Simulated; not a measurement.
Input file for the program:

Input:
```yaml
crystal:
  lattice:
    - [0.0, 2.6147577602, 2.6147577602]
    - [2.6147577602, 0.0, 2.6147577602]
    - [2.6147577602, 2.6147577602, 0.0]
  atoms:
    - { symbol: Mg, position: [0.0, 0.0, 0.0] }
    - { symbol: S, position: [0.5, 0.5, 0.5] }
kpoints:
  mp_grid: { grid: [9, 9, 9] }
  band_path:
    path:
      - [[0.0, 0.0, 0.0], [0.5, 0.0, 0.5], [0.625, 0.25, 0.625]]  # Γ-X-U
      - [[0.375, 0.375, 0.75], [0.0, 0.0, 0.0], [0.5, 0.5, 0.5], [0.5, 0.25, 0.75], [0.5, 0.0, 0.5]]  # K-Γ-L-W-X
      - [VBM, CBM]
    npoints: 18
basis: { xc_grid: 2 }
hamiltonian:
  xc: pbe
  pseudopotentials: { paw: { folder: ./paw }, kind: paw }
scf:
  n_extra_bands: 8
  convergence: { dr2_threshold: 0.0000000001 }
  occupations: { method: fixed }
checkpoint: { write: static.run }
output:
  forces: true
  stress: true
  eigenvalues: true
  cutoff_correction: 700 eV
  dos:
    e_range: [-15.0, 12.0]
    de: 0.05
    nscf_kmesh: { grid: [14, 14, 14] }
    projected: { site_lists: { cell: [Mg, S] } }
```

Output (shortened):

```
Pseudopotential: Mg, paw, valence charge 10
Pseudopotential: S, paw, valence charge 6
Functional definition: PBE
Crystal: 2 atoms, lattice volume = 35.754 Å³
Basis set: ecut = 420 eV, 725 PW (Γ), exchange–correlation on 50×50×50 points (8 copies of the dense FFT grid, shifted against one another)
Bands: 16, of which v1, the nominal top of the filled ones, is band 8 counted from 1 (7 counted from 0)
Symmetry: 48 space group operations
Space group: Fm-3m (ITA 225), of the structure as read, at distance tolerance 3.3e-5 Å
k-points: 35 of 729
SCF iter   1: F=—  HF=-2828.738452 eV  |F-HF|=—  |Δ(HF+E_count)|=         —  Δρ=3.57e-2  dr2=3.20e-1  ethr=3.10e-3  ⟨swp⟩=4.4  Hψ=2671  notcnv=0  defer=199
preconditioner: auto → none
SCF iter   2: F=—  HF=-2828.723680 eV  |F-HF|=—  |Δ(HF+E_count)|=   1.48e-2  Δρ=1.44e-2  dr2=3.85e-2  ethr=2.00e-3  ⟨swp⟩=3.0  Hψ=1160  notcnv=0  defer=204
SCF iter   3: F=—  HF=-2828.744241 eV  |F-HF|=—  |Δ(HF+E_count)|=   2.06e-2  Δρ=4.13e-3  dr2=5.34e-3  ethr=2.41e-4  ⟨swp⟩=3.1  Hψ=784  notcnv=0  defer=206
SCF iter   4: F=—  HF=-2828.747008 eV  |F-HF|=—  |Δ(HF+E_count)|=   2.77e-3  Δρ=7.70e-4  dr2=1.21e-4  ethr=3.34e-5  ⟨swp⟩=2.0  Hψ=660  notcnv=0  defer=206
SCF iter   5: F=—  HF=-2828.747170 eV  |F-HF|=—  |Δ(HF+E_count)|=   1.62e-4  Δρ=1.00e-4  dr2=1.80e-6  ethr=7.54e-7  ⟨swp⟩=2.1  Hψ=672  notcnv=0  defer=206
SCF iter   6: F=—  HF=-2828.747170 eV  |F-HF|=—  |Δ(HF+E_count)|=   6.65e-8  Δρ=7.58e-6  dr2=2.71e-8  ethr=1.13e-8  ⟨swp⟩=2.2  Hψ=711  notcnv=0  defer=94
SCF iter   7: F=-2828.747170 eV  HF=-2828.747170 eV  |F-HF|=2.32e-11  |Δ(HF+E_count)|=   1.24e-8  Δρ=4.13e-7  dr2=2.91e-11  ethr=1.00e-12  ⟨swp⟩=11.0  Hψ=3917  notcnv=0
SCF 1 converged in 7 iterations: F = -2828.747170 eV  dr2 = 2.91e-11
NSCF: frozen V_eff on 16 k-points
NSCF: frozen V_eff on 16 k-points
NSCF: frozen V_eff on 16 k-points
NSCF: frozen V_eff on 8 k-points
NSCF: frozen V_eff on 5 k-points
NSCF: frozen V_eff on 11 k-points
NSCF: frozen V_eff on 9 k-points
NSCF: frozen V_eff on 5 k-points
NSCF: frozen V_eff on 9 k-points
NSCF: frozen V_eff on 4 k-points
NSCF: frozen V_eff on 6 k-points
NSCF: frozen V_eff on 4 k-points
NSCF: frozen V_eff on 6 k-points
NSCF: frozen V_eff on 4 k-points
NSCF: frozen V_eff on 129 k-points
NSCF: frozen V_eff on 104 k-points
SCF converged after 7 iterations
Free energy (F): -2828.747170 eV
Harris-Foulkes:  -2828.747170 eV  (|F-HF|=2.32e-11)
Internal energy: -2828.747170 eV  (E = F + TS)
E sigma→0 (E₀):  -2828.747170 eV
Estimated correction to a cutoff of 700 eV: -0.000902 eV
Fermi energy:    6.188339 eV
--- Per-component energies (eV) ---
  E_band       = -334.902851
  E_kinetic    = 178.092383
  E_local      = -1771.923646  (includes V_loc(G=0)·N_el)
  E_nonlocal   = 229.087259
  E_hartree    = 601.549537
  E_xc         = -116.936199
  E_vxc        = -118.903173  (∫ρ·V_xc dr)
  E_paw        = -910.108591  (= ΣΔE_a)
  E_vpaw       = -54.354626  (= ΣTr[D̂ρ^β])
  E_aug_tail   = -0.000153  (compensation charges beyond the density's cutoff)
  E_ewald      = -1038.507759
  E_smearing   =  0.000000  (= −TS)
  E_closure    =  0.000000  (closes the sum)
  Σ components = -2828.747170   (vs F -2828.747170, Δ=0.00e0)
  [band-id]    e_kinetic+e_local+e_nonlocal+2·e_hartree+e_vxc+e_vpaw+e_augmentation_tail = -334.902882   (vs E_band -334.902851, Δ=-3.13e-5)
--- Forces (eV/Å), atoms counted from 1 ---
  atom   1  Mg     0.00000000     0.00000000     0.00000000
  atom   2  S      0.00000000     0.00000000     0.00000000
  max |Σ_I F_I| component: 0.0 eV/Å
--- Stress (GPa, compression-positive) ---
        0.009479       0.000000       0.000000
        0.000000       0.009479       0.000000
        0.000000       0.000000       0.009479
  P = ⅓ Tr σ = 0.0095 GPa (0.095 kbar)
--- Band table (eV; the first three rows and the last of 35) ---
  k-point 0: bands = ["-68.5584", "-35.3103", "-35.3103", "-35.3103", "-6.3919", "6.1883", "6.1883", "6.1883", "9.7921", "14.1188", "14.1188", "14.1188", "16.4381", "16.4381", "18.6843", "19.3179"]
  k-point 1: bands = ["-68.5584", "-35.3111", "-35.3104", "-35.3104", "-6.2741", "5.3330", "6.1099", "6.1099", "10.4765", "13.8286", "14.3270", "14.3270", "15.8941", "15.8941", "18.8796", "19.8931"]
  k-point 2: bands = ["-68.5583", "-35.3129", "-35.3107", "-35.3107", "-5.9481", "3.8016", "5.9272", "5.9272", "11.0923", "14.1192", "14.1350", "14.1350", "16.0995", "16.0995", "18.1657", "22.4754"]
  k-point 34: bands = ["-68.5580", "-35.3146", "-35.3139", "-35.3125", "-4.7554", "2.7216", "3.2828", "4.1218", "11.3140", "13.5413", "13.8300", "15.2391", "19.6736", "19.9322", "22.2323", "22.2881"]
```

Cost: roughly 6 core-seconds on shared cores.

The cell was relaxed with PBE under the symmetry of its start.

Potentials: the earlier of the program's two PAW sets.

The program is a plane-wave DFT code.
